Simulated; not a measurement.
### Question
NbO in space group Pm-3m (No. 221; Nb on 3c, O on 3d) is relaxed with r²SCAN (plane waves, PAW). What lattice parameters of the conventional cell result?

### Answer
a = 4.217 Å.

### Question
Is it a metal or does it have a gap at this level?

### Answer
No gap at this level.

The workflow started from a Materials Project entry (that database holds measured and hypothetical structures alike); the Crystallography Open Database files this formula in space group No. 221, but the cells were not matched. Its standing as an ambient phase is unchecked. The r²SCAN relaxation kept the symmetry of its start; whether a distortion lowers the energy is not shown. The run is not spin-polarised. With an odd number of electrons in the cell and no spin polarisation, the count alone makes it a metal. Scalar-relativistic: spin–orbit coupling is off unless named, which matters more the heavier the elements.

Potentials: the later of the program's two PAW sets.
